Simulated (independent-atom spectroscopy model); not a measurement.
Data sheet for CeSi₂Rh₂ from an independent-atom model

Density 7.887 g/cm³ (from a DFT-relaxed cell); formula mass 402 g/mol; mass fractions Ce 34.8 %, Si 14.0 %, Rh 51.2 %.

**X-ray fluorescence.** Simulated primary fluorescence of a thick homogeneous sample (Sherman equation, xraylib cascade cross sections); no secondary enhancement or detector response. Only a fixed set of main lines is modelled (Kα, Kβ; from Sc Lℓ, Lη, Lα, Lβ1-4,6,15, Lγ1-3; from Gd Mα and Mβ, which are rough), and Siegbahn partners within 80 eV are merged at their weighted mean. Lines under 1 keV or 0.3 % are left out.

Conditions: 17.479 keV photons, incidence 45°, take-off 45° from the surface.

| energy (keV) | assignment | relative intensity | depth (μm) |
| --- | --- | --- | --- |
| 1.740 | Si Kα1,2 | 1.5 | 0.41 |
| 2.377 | Rh Lℓ | 0.61 | 0.69 |
| 2.696 | Rh Lα1,2 | 22.0 | 0.94 |
| 2.834 | Rh Lβ1 | 8.8 | 1.1 |
| 2.906 | Rh Lβ3,4 | 5.2 | 1.1 |
| 3.001 | Rh Lβ2,15 | 1.9 | 1.2 |
| 3.144 | Rh Lγ1 | 0.44 | 0.79 |
| 3.364 | Rh Lγ2,3 | 0.60 | 0.75 |
| 4.289 | Ce Lℓ | 2.9 | 1.2 |
| 4.730 | Ce Lη | 1.5 | 1.6 |
| 4.838 | Ce Lα1,2 | 100.0 | 1.7 |
| 5.263 | Ce Lβ1 | 72.1 | 2.0 |
| 5.276 | Ce Lβ4 | 15.3 | 2.1 |
| 5.363 | Ce Lβ3 | 24.2 | 2.1 |
| 5.434 | Ce Lβ6 | 1.2 | 2.2 |
| 5.613 | Ce Lβ2,15 | 23.2 | 2.4 |
| 6.054 | Ce Lγ1 | 12.4 | 2.1 |
| 6.335 | Ce Lγ2,3 | 9.1 | 2.1 |

The depth is the 1/e sampling depth of each line in this geometry.

**Electron mean free paths.** Calculated: TPP-2M for λ, Dirac partial waves of free atoms for elastic scattering, and the effective attenuation length L = λ(1 − 0.738 ω), ω being the single-scattering albedo. The TPP-2M gap parameter is set to 0, which shortens the paths if the solid is an insulator. Both formulas are extrapolated above 2 keV.

TPP-2M valence count per formula unit: 35; free-electron plasmon energy 23.9 eV.

| energy (eV) | inelastic λ (nm) | elastic (nm) | transport (nm) | albedo | attenuation length (nm) |
| --- | --- | --- | --- | --- | --- |
| 157 | 0.543 | 0.273 | 0.922 | 0.371 | 0.394 |
| 200 | 0.607 | 0.315 | 1.05 | 0.366 | 0.443 |
| 300 | 0.758 | 0.391 | 1.36 | 0.358 | 0.558 |
| 500 | 1.05 | 0.511 | 2.09 | 0.335 | 0.792 |
| 1000 | 1.73 | 0.740 | 4.38 | 0.283 | 1.37 |
| 1200 | 1.98 | 0.820 | 5.47 | 0.266 | 1.59 |
| 2000 | 2.95 | 1.10 | 10.5 | 0.220 | 2.47 |
| 2420 | 3.43 | 1.23 | 13.6 | 0.202 | 2.92 |

**Photon attenuation.** Calculated by the mixture rule from the Elam, Ravel and Sieber tables (narrow beam).

```csv
hν (keV),μ/ρ (cm²/g),half-value layer (mm),photo (%),coherent (%),incoherent (%)
8.048,233.4,0.00377,98.7,1.3,0.0
10.3,121.1,0.00725,98.0,1.9,0.1
15,44.33,0.0198,96.3,3.5,0.2
24.8,34.60,0.0254,97.3,2.4,0.3
59.54,6.095,0.144,94.5,3.6,2.0
122.1,0.9368,0.938,81.1,6.7,12.2
200,0.3133,2.80,59.1,8.1,32.8
300,0.1622,5.42,36.6,7.3,56.1
511,0.09360,9.39,15.6,4.5,79.9
```
